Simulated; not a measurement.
# RaS in the zincblende structure

Computed with an electronic-structure code (plane waves, PAW, 600 eV cutoff): PBEsol, scalar-relativistic, no spin polarisation, 8×8×8 k-mesh, Gaussian smearing of 0.05 eV. The datasets are the program's generated set soft_2.

```cif
data_structure
_symmetry_space_group_name_H-M 'F-43m'
_symmetry_Int_Tables_number 216
_cell_length_a 7.1386
_cell_length_b 7.1386
_cell_length_c 7.1386
_cell_angle_alpha 90.000
_cell_angle_beta 90.000
_cell_angle_gamma 90.000
_cell_volume 363.79
loop_
_atom_site_label
_atom_site_type_symbol
_atom_site_symmetry_multiplicity
_atom_site_Wyckoff_symbol
_atom_site_fract_x
_atom_site_fract_y
_atom_site_fract_z
_atom_site_occupancy
Ra1 Ra 4 a 0.00000 0.00000 0.00000 1
S1 S 4 d 0.25000 0.25000 0.75000 1
```

This is a trial structure: the heavier alkaline earths' oxides and chalcogenides take the rock-salt structure.

The cell above was scaled in volume, its shape and atoms being fixed by the lattice's symmetry. Energies are counted from the cell above.

The cell is relaxed to zero pressure at this level.

| V (Å³/atom) | ΔE (meV/atom) | P (GPa) | gap on the mesh (eV) |
| --- | --- | --- | --- |
| 43.65 | 6.7 | 1.22 | 2.10 |
| 44.56 | 1.6 | 0.58 | 2.09 |
| 45.47 | 0.0 | 0.00 | 2.08 |
| 46.38 | 1.5 | -0.53 | 2.07 |
| 47.29 | 5.9 | -1.00 | 2.05 |

Problem. What do the points give for the equilibrium volume, the bulk modulus and its pressure derivative (third-order Birch–Murnaghan)?

Solution. V0 = 45.47 Å³/atom, B0 = 28 GPa, B0′ = 4.1.

B0·V0 = 27.5 GPa × 45.47 Å³ = 7.81 eV/atom sets the scale: near the minimum ΔE ≈ ½ B0 V0 x², with x = V/V0 − 1, and a pressure of 0.28 GPa squeezes the volume by about 1 %. At the ends of the curve: x = −4.0 % predicts 6.2 meV/atom and the run gives 6.7; x = +4.0 % predicts 6.3 meV/atom and the run gives 5.9. The curve is steeper than the parabola on the compressed side and flatter on the expanded side: the bulk modulus rises with pressure.

Semilocal functionals underestimate band gaps, commonly by a third or more. For elements this heavy, spin–orbit coupling would shift levels and gaps; it isn't included here.

Cost: 5 of the runs behind this (PBEsol single point; inputs of 2 atoms) took 2 to 8.4 s of wall time each (median 2.1 s), on 4 threads (processor not recorded). The program was a development build.
